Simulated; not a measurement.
Given:

GaN:
```yaml
crystal:
  lattice:
    - [3.15092, 0.00000, 0.00000]
    - [-1.57546, 2.72878, 0.00000]
    - [0.00000, 0.00000, 10.28298]
  atoms:
    - { symbol: Ga, position: [0.00000, 0.00000, 0.00044] }
    - { symbol: Ga, position: [0.00000, 0.00000, 0.50044] }
    - { symbol: Ga, position: [0.66667, 0.33333, 0.75021] }
    - { symbol: Ga, position: [0.33333, 0.66667, 0.25021] }
    - { symbol: N, position: [0.00000, 0.00000, 0.81257] }
    - { symbol: N, position: [0.00000, 0.00000, 0.31257] }
    - { symbol: N, position: [0.66667, 0.33333, 0.56241] }
    - { symbol: N, position: [0.33333, 0.66667, 0.06241] }
```

This is the LDA-relaxed structure.

Question: All from DFT-LDA with PAW potentials, unless another level is named. Give the static dielectric constant ε0 (ions relaxed, cell fixed).

Answer: 9.89 (xx = yy), 10.4 (zz).

Question: Predict the Born charges (a third of the trace).

Answer: Ga +2.62 to +2.65, N -2.63 e.

Space group P6_3mc. The cell is a constructed one: a structure type filled with these elements. Its sites differ from those of the usual phase in this space group: another stacking or structure type. Symmetry was held in the LDA relaxation; phonons on a q-mesh show no instability. Scalar-relativistic: spin–orbit coupling is off unless named, which matters more the heavier the elements.

Potentials: the later of the program's two PAW sets.
